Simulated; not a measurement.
PbS (rock salt), conventional cell a = 5.9027 Å, b = 5.9027 Å, c = 5.9027 Å, α = 90.00°, β = 90.00°, γ = 90.00°. The calculation uses the primitive cell of 2 atoms, to which meshes and values per cell refer.

Grid over V/V₀ and (c/a)/(c/a)₀, subscript 0 meaning the relaxed cell; the conventional c axis lies along z; no internal relaxation.

All values below come from PBEsol (plane waves to 420 eV, PAW, scalar-relativistic). k mesh 10×10×10 (Γ-centred), Fermi-Dirac smearing 0.05 eV. E stands for the smeared free energy. PbS was relaxed with its symmetry unable to fall. Spin-orbit coupling is left out, though Pb is heavy. The relaxation of PbS began in P3_121 and ended in this group. ΔE is measured from the relaxed starting cell.

**Question.** What ΔE (kJ/mol of atoms) does the calculation give at all points of the grid V/V₀ = 0.960, 0.973, 0.987, 1.000, 1.013, 1.027, 1.040 by (c/a)/(c/a)₀ = 0.960, 0.973, 0.987, 1.000, 1.013, 1.027, 1.040?

**Answer.** ΔE (kJ/mol of atoms), with V/V₀ across and (c/a)/(c/a)₀ down:

| (c/a)/(c/a)₀ \ V/V₀ | 0.960 | 0.973 | 0.987 | 1.000 | 1.013 | 1.027 | 1.040 |
|---|---|---|---|---|---|---|---|
| 0.960 | 2.17 | 1.66 | 1.34 | 1.20 | 1.22 | 1.40 | 1.72 |
| 0.973 | 1.39 | 0.91 | 0.63 | 0.52 | 0.57 | 0.78 | 1.14 |
| 0.987 | 0.94 | 0.48 | 0.22 | 0.13 | 0.20 | 0.43 | 0.80 |
| 1.000 | 0.79 | 0.34 | 0.08 | 0.00 | 0.08 | 0.31 | 0.69 |
| 1.013 | 0.93 | 0.47 | 0.21 | 0.12 | 0.19 | 0.42 | 0.79 |
| 1.027 | 1.32 | 0.85 | 0.56 | 0.46 | 0.52 | 0.73 | 1.08 |
| 1.040 | 1.95 | 1.45 | 1.14 | 1.00 | 1.03 | 1.22 | 1.55 |

(Under strain, the slope of the energy per volume gives the stress and its curvature an elastic modulus.)
